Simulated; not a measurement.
Values for one crystal, relaxed and computed with an electronic-structure code at the r²SCAN level (PAW); other levels are named.

- Volume per atom = 10.51 Å³
- Band gap = 1.54 eV (indirect)
- Conduction-band minimum = on the K–H2 line, 21 % of the way from K (k = 0.333, 0.333, -0.104) (2 equivalent valleys)
- Formation energy from the elements (no fitted shifts) = -2.70 eV/atom
- Smallest direct gap on the standard path = 1.58 eV
- Valence-band maximum = at L
- Electron effective mass = 3.4, 3.4, 9.7 mₑ (principal values)

Task: Which of these materials gives this?
(A) CaO, rock salt
(B) CdIn2O4, spinel
(C) CeO2, fluorite
(D) CoLi5Nb5O18Ti, P3 (Pearson symbol hP30)

Result: D, CoLi5Nb5O18Ti, P3 (Pearson symbol hP30)

The start of the workflow was typed in or built on a structure type; neither database checked (COD, Materials Project) lists it. Its standing as an ambient phase is unchecked. Symmetry was held in the r²SCAN relaxation; its stability against distortions is not shown here. Magnetic state: ferromagnetic, the only order run, not a proven ground state. Other orbital occupations within this spin state were not tried. No Hubbard U is applied. The references are the lowest solids computed at this level, not always the standard phases (solids in place of the gases). Scalar-relativistic: spin–orbit coupling is off unless named, which matters more the heavier the elements.

Potentials: the later of the program's two PAW sets.
